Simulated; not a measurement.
# zincblende-structured AcN

The computed numbers are results of PBE, scalar-relativistic (no spin polarisation) in a plane-wave PAW code at 600 eV, 10×10×10 k-mesh, Gaussian smearing of 0.05 eV; PAW files: the program's generated set soft_2.

```
Ac N
1.0
     0.00000    2.92005    2.92005
     2.92005    0.00000    2.92005
     2.92005    2.92005    0.00000
Ac N
1 1
Direct
  0.00000 0.00000 0.00000
  0.25000 0.25000 0.25000
```

The start was a prototype's sites filled with these elements, not a measured cell.

The run above is the reference. The same cell was run again with other input settings; several of them aren't fit for production, so the rows show the settings' effect and aren't properties of the material.

```tsv
keys changed	outcome	ΔE (meV/atom)	P (GPa)	gap on the mesh (eV)	cell moment (μB)	largest force component (eV/Å)	SCF iterations	rough core-seconds	new warnings
none (reference)	converged	0.0	0.0	0.19	–	0.000	–	–	–
hamiltonian.xc: "pbe" → "pbesol"; scf.initial_density.chi_scale: 0.0; scf.occupations.width: 0.05 → null; scf.occupations.method: "gaussian" → "tetrahedron"	converged	–	-2.8	0.09	–	0.000	13	5	band table not solved further; tetrahedron derivatives may miss energy slope
hamiltonian.pseudopotentials: {"kind": "nc", "accuracy": "standard"}	converged	–	-0.1	0.19	–	0.000	9	4	cutoff below recommended
basis.ecutwfc: 600 → "36.7 Ry"; hamiltonian.dispersion: "d4"; scf.mixing.preconditioner: "ldos"	converged	–	-5.4	0.19	–	0.000	7	3	cutoff below recommended
hamiltonian.hubbard: {"sites": [{"species": "Ac", "l": "f", "u_eff": 8.0}], "double_counting": "amf"}; accuracy: "high"	converged	–	0.0	0.20	–	0.000	10	6	–
kpoints.mp_grid.grid: [10, 10, 10] → [12, 12, 12]	converged	0.0	0.0	0.19	–	0.000	7	8	–
scf.n_extra_bands: 8	converged	0.0	0.0	0.19	–	0.000	7	5	–
```

These changes also left energy (to 0.1 meV/atom), pressure, gap, moment and forces as in the reference: accuracy: "high".

ΔE is the energy with the smearing extrapolated to zero. It is left out where the change alters the Hamiltonian or the spin treatment. The varied runs start from atomic densities (corrected by the program's trained start where that serves), with the default search for lower states unless a row changes it.

(1) What happens with these changes: kpoints.mp_grid.grid: [10, 10, 10] → [15, 15, 15]; basis.ecutrho_ratio: 5 → 9?

(2) What happens with these changes: kpoints.mp_grid.grid: [10, 10, 10] → [15, 15, 15]; scf.initial_density.chi_scale: 0.3?

Answers:

(1) outcome converged, ΔE (meV/atom) 0.0, P (GPa) 0.0, gap on the mesh (eV) 0.22, largest force component (eV/Å) 0.000, SCF iterations 7, rough core-seconds 9.

(2) outcome converged, ΔE (meV/atom) 0.0, P (GPa) 0.0, gap on the mesh (eV) 0.22, largest force component (eV/Å) 0.000, SCF iterations 8, rough core-seconds 10.

Other pseudopotential files need their own cutoff; where it is too low, pressure and moments show the cutoff and not the files.

The pair part of a dispersion correction pulls inward (a three-body part mostly pushes out), and in metals and ionic crystals with large ions it often overbinds.

Of the reference: No spin–orbit coupling, a notable omission for heavy elements.

Hardware used for the timed runs behind this: 2 threads of Intel Xeon 6975P-C (Granite Rapids). The hosts were shared, and the program was a development build.
